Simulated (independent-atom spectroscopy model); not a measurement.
**X-ray reflectivity of MoS₂ / ZnO / GaN**

Simulated: specular X-ray reflectivity by Parratt recursion with Névot-Croce roughness and Henke factors; no beam divergence or background; θ is the grazing angle of incidence, not 2θ. Photon energy 17479.3 eV; layers from the top.

| layer | density (g/cm³) | thickness (nm) | roughness of its top (nm) |
| --- | --- | --- | --- |
| MoS₂ | 4.99 | 25.7 | 0.93 |
| ZnO | 5.58 | 3.83 | 0.43 |
| GaN | 6.15 | substrate | 0.25 |

```
θ (°)  log₁₀ R
 0.07    -0.01
 0.09    -0.01
 0.11    -0.01
 0.13    -0.03
 0.15    -0.58
 0.17    -0.90
 0.19    -1.65
 0.21    -1.55
 0.23    -2.09
 0.25    -2.29
 0.27    -2.30
 0.29    -2.55
 0.31    -2.87
 0.33    -2.98
 0.35    -2.97
 0.37    -3.19
 0.39    -3.67
 0.41    -3.51
 0.43    -3.44
 0.45    -3.91
 0.47    -4.39
 0.49    -3.85
 0.51    -3.97
 0.53    -4.96
 0.55    -4.57
 0.57    -4.24
 0.59    -4.65
 0.61    -6.34
 0.63    -4.82
 0.65    -4.79
 0.67    -5.54
 0.69    -5.99
 0.71    -5.32
 0.73    -5.53
 0.75    -6.48
 0.77    -6.42
 0.79    -6.15
 0.81    -6.24
 0.83    -6.49
 0.85    -7.74
 0.87    -6.75
 0.89    -6.27
 0.91    -6.42
 0.93    -6.78
 0.95    -6.41
 0.97    -6.27
 0.99    -6.45
 1.01    -6.54
 1.03    -6.41
 1.05    -6.44
```

The reflectivity stays below one half from 0.15° on. Away from its ends the grid shows 10 minima deeper than 0.02 in log₁₀ R, and log₁₀ R is -6.4 at 1.05°. Above the critical angle this step would barely resolve the fastest fringes.
